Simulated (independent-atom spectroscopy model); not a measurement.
# X-ray reflectivity of IrO₂ / VO₂ / BaTiO₃ / Si

Model calculation of the specular X-ray reflectivity by Parratt recursion with Névot-Croce roughness and Henke factors; no beam divergence or background; θ is the grazing angle of incidence, not 2θ. Photon energy 8047.8 eV; layers from the top.

| layer | density (g/cm³) | thickness (nm) | roughness of its top (nm) |
| --- | --- | --- | --- |
| IrO₂ | 10.5 | 2.12 | 0.71 |
| VO₂ | 4.4 | 5.68 | 0.71 |
| BaTiO₃ | 5.38 | 1.99 | 0.66 |
| Si | 2.33 | substrate | 0.21 |

(θ (°), log₁₀ R): (0.100, -0.02), (0.150, -0.03), (0.200, -0.05), (0.250, -0.16), (0.300, -0.31), (0.350, -0.54), (0.400, -0.88), (0.450, -1.31), (0.500, -1.68), (0.550, -1.75), (0.600, -1.69), (0.650, -1.67), (0.700, -1.73), (0.750, -1.87), (0.800, -2.07), (0.850, -2.33), (0.900, -2.64), (0.950, -2.88), (1.000, -2.91), (1.050, -2.85), (1.100, -2.81), (1.150, -2.84), (1.200, -2.94), (1.250, -3.12), (1.300, -3.39), (1.350, -3.78), (1.400, -4.29), (1.450, -4.56), (1.500, -4.30), (1.550, -4.12), (1.600, -4.07), (1.650, -4.12), (1.700, -4.29), (1.750, -4.56), (1.800, -5.00), (1.850, -5.63), (1.900, -5.68), (1.950, -5.29), (2.000, -5.10), (2.050, -5.06), (2.100, -5.14), (2.150, -5.29), (2.200, -5.50), (2.250, -5.65), (2.300, -5.64), (2.350, -5.55), (2.400, -5.48), (2.450, -5.47), (2.500, -5.52), (2.550, -5.63), (2.600, -5.76), (2.650, -5.90), (2.700, -5.97), (2.750, -5.97), (2.800, -5.93), (2.850, -5.91), (2.900, -5.91), (2.950, -5.95), (3.000, -6.02), (3.050, -6.10)

The reflectivity stays below one half from 0.3° on. Away from its ends the grid shows 6 minima deeper than 0.02 in log₁₀ R, and log₁₀ R is -6.1 at 3.05°.
